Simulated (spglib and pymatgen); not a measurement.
Space group R-3c, hexagonal axes (No. 167); a = 4.4074 Å, b = 4.4074 Å, c = 11.7106 Å, α = 90.00°, β = 90.00°, γ = 120.00°

```json
[
 {"atom": "Al", "site": "6b", "symmetry": "-3.", "x": "0.0000", "y": "0.0000", "z": "0.0000"},
 {"atom": "H", "site": "18e", "symmetry": ".2", "x": "0.3674", "y": "0.3674", "z": "0.7500"}
]
```

Question: Compute the powder pattern for Cu Kα radiation (λ = 1.54184 Å).

Answer: Simulated powder pattern, Cu Kα, λ = 1.54184 Å (kinematic, ideal powder, no thermal factors, no anomalous dispersion; the 30 strongest lines at most, above 1 %, up to 2θ = 90°):

```csv
2θ (°),I/Imax (%),hkl
27.90,100,(0 1 -1 2)
38.76,36,(1 0 -1 4)
40.95,27,(1 1 -2 0)
46.53,5.3,(0006)
50.28,16,(2 0 -2 2)
57.66,12,(0 2 -2 4)
63.69,19,(1 1 -2 6)
66.78,15,(1 2 -3 2)
68.67,6.6,(0 1 -1 8)
73.13,11,(2 1 -3 4)
74.59,6.1,(3 0 -3 0)
83.17,4.1,(2 0 -2 8)
87.04,3.6,(1 0 -1 10)
88.80,3.2,(2 2 -4 0)
```

Coordinates from mp-23933 of the Materials Project (computed, not measured). (spglib and pymatgen; tolerance 0.01 Å.)
